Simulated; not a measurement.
Starting cell, hypothetical Pd (diamond):

```
CELL_PARAMETERS angstrom
      0.00000     5.80919     5.80919
      2.90459     0.00000     2.90459
      2.90459     2.90459     0.00000
ATOMIC_POSITIONS crystal
  Pd 0.37500 0.75000 0.75000
  Pd 0.87500 0.75000 0.75000
  Pd 0.25000 0.50000 0.50000
  Pd 0.75000 0.50000 0.50000
```

The atoms are displaced by Q × the pattern below (from a DFPT mode at L = (0.5, 0.0, 0.0), largest move 1; Q in Å), at fixed cell. It is one choice among 2 degenerate patterns. (q is in reciprocal vectors of the primitive cell; the cell shown is doubled to hold the pattern.)

```csv
atom,x,y,z
Pd1,0.285,-0.520,0.805
Pd2,-0.285,0.520,-0.805
Pd3,0.285,-0.520,0.805
Pd4,-0.285,0.520,-0.805
```

Method: PBE (plane waves to 420 eV, PAW, scalar-relativistic). k mesh 7×14×14 (Γ-centred), Fermi-Dirac smearing 0.05 eV. E stands for the smeared free energy. With partly filled bands, energies and forces of such displacements shift with the k mesh and the smearing. Pd is run without spin polarisation. Pd was placed on the diamond prototype; in this space group it isn't among the measured cells at hand, so it is a hypothetical phase, unless it forms under other conditions; the measured ambient cells at hand have space group No. 225. Pd was relaxed with its symmetry unable to fall. ΔE is measured from the undisplaced structure.

The scan covers Q from -0.660 to 0.660 Å in 13 points.

Q: Is this a single well or a double well?

A: A double well: the undisplaced structure is a maximum between two minima.

Q: Which space group does the distorted structure have?

A: P-1 (No. 2), lowered from Fd-3m.

Q: By a smooth curve through the points, how far does the most displaced atom move to reach the deepest minimum?

A: 0.59 Å from zero.

Q: By a smooth curve, how deep is the well, measured from the undisplaced structure?

A: 201 meV/cell, cell held fixed.

Q: What is the energy change at Q = 0.660 Å?

A: -195 meV/cell.

(For displaced atoms, the force is minus the slope of the energy, and its curvature is a force constant, which sets phonon frequencies.)
